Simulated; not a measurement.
Q: MgCO3 in space group R-3c (No. 167; Mg on 6b, C on 6a, O on 18e) is relaxed with plane-wave PAW PBEsol. What lattice parameters of the conventional cell result?

A: a = 4.649 Å, c = 14.930 Å.

Q: Give the free coordinates with the occupied sites.

A: In one choice of origin and axes:

| atom | site | symmetry | x | y | z |
|---|---|---|---|---|---|
| Mg | 6b | -3. | 0.0000 | 0.0000 | 0.0000 |
| C | 6a | 32 | 0.0000 | 0.0000 | 0.2500 |
| O | 18e | .2 | 0.2772 | 0.2772 | 0.7500 |

Q: Is it a metal or does it have a gap at this level?

A: A gap of 5.02 eV, indirect.

The workflow started from a Materials Project entry (that database holds measured and hypothetical structures alike); the Crystallography Open Database files this formula in space group No. 167, but the cells were not matched. Whether it is the stable phase at ambient conditions was not checked. Symmetry was held in the PBEsol relaxation; whether a distortion lowers the energy is not shown.

Potentials: the later of the program's two PAW sets.
